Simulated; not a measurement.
An input:

Input:
```yaml
crystal:
  lattice:
    - [3.0700008705, 0.0, 0.0]
    - [-1.5350004353, 2.6586987435, 0.0]
    - [0.0, 0.0, 18.1]
  atoms:
    - { symbol: Ti, position: [0.6666666667, 0.3333333333, 0.36492] }
    - { symbol: Ti, position: [0.3333333333, 0.6666666667, 0.63508] }
    - { symbol: Ti, position: [0.3333333333, 0.6666666667, 0.86492] }
    - { symbol: Ti, position: [0.6666666667, 0.3333333333, 0.13508] }
    - { symbol: Ti, position: [0.0, 0.0, 0.5] }
    - { symbol: Ti, position: [0.0, 0.0, 0.0] }
    - { symbol: Cu, position: [0.0, 0.0, 0.75] }
    - { symbol: Cu, position: [0.0, 0.0, 0.25] }
    - { symbol: C, position: [0.3333333333, 0.6666666667, 0.42751] }
    - { symbol: C, position: [0.6666666667, 0.3333333333, 0.57249] }
    - { symbol: C, position: [0.6666666667, 0.3333333333, 0.92751] }
    - { symbol: C, position: [0.3333333333, 0.6666666667, 0.07249] }
kpoints:
  mp_grid: { grid: [9, 9, 2] }
hamiltonian:
  xc: r2scan
  pseudopotentials: { paw: { folder: ./paw }, kind: paw }
scf:
  occupations: { method: gaussian, width: 0.05 }
relax:
  f_tol: 0.02
  max_steps: 150
  cell: {}
output: { eigenvalues: true }
```

How many symmetry operations and irreducible k-points will the run report?

24 operations, 24 of 162 k-points.

With a cutoff of 500 eV, how many plane waves at Γ?

3799.

It took roughly 3 core-minutes on shared server cores.

Space group P6_3/mmc. The start of the workflow was typed in or built on a structure type; neither database checked (COD, Materials Project) lists it. Whether it is the stable phase at ambient conditions was not checked. The cell was relaxed with r²SCAN under the symmetry of its start; whether a distortion lowers the energy is not shown. The run is not spin-polarised.

Potentials: the earlier of the program's two PAW sets. The files were generated under PBE; for other functionals the program regenerates the frozen cores, and for LDA and PBEsol the local potential too.

The program is a plane-wave DFT code.
